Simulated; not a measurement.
ZrSe2:
Space group P-3m1 (No. 164); a = b = 3.736 Å, c = 6.035 Å, α = β = 90.00°, γ = 120.00°

```tsv
atom	site	symmetry	x	y	z
Zr	1a	-3m.	0.0000	0.0000	0.0000
Se	2d	3m.	0.3333	0.6667	0.2648
```

Relaxed at zero pressure with DFT-PBE+D3(BJ) with PAW potentials.

Task: The volume is raised by 3 % and shape and atoms relax at that volume. What pressure results, and how do the axes share the change?

Result: -0.8 GPa; a 0.6 %, b 0.6 %, c 1.9 %; the energy rises by 2 meV/atom.

Task: Give the new structure.

Result: 
Space group P-3m1 (No. 164); a = b = 3.7564 Å, c = 6.1481 Å, α = β = 90.00°, γ = 120.00°

```csv
atom,site,symmetry,x,y,z
Zr,1a,-3m.,0.0000,0.0000,0.0000
Se,2d,3m.,0.3333,0.6667,0.2592
```

The phase is kept; no other phase was compared at this pressure.

Symmetry was held in the PBE+D3(BJ) relaxation; of distortions, only those at the zone centre were tested. No spin polarisation was allowed.

Potentials: the later of the program's two PAW sets.
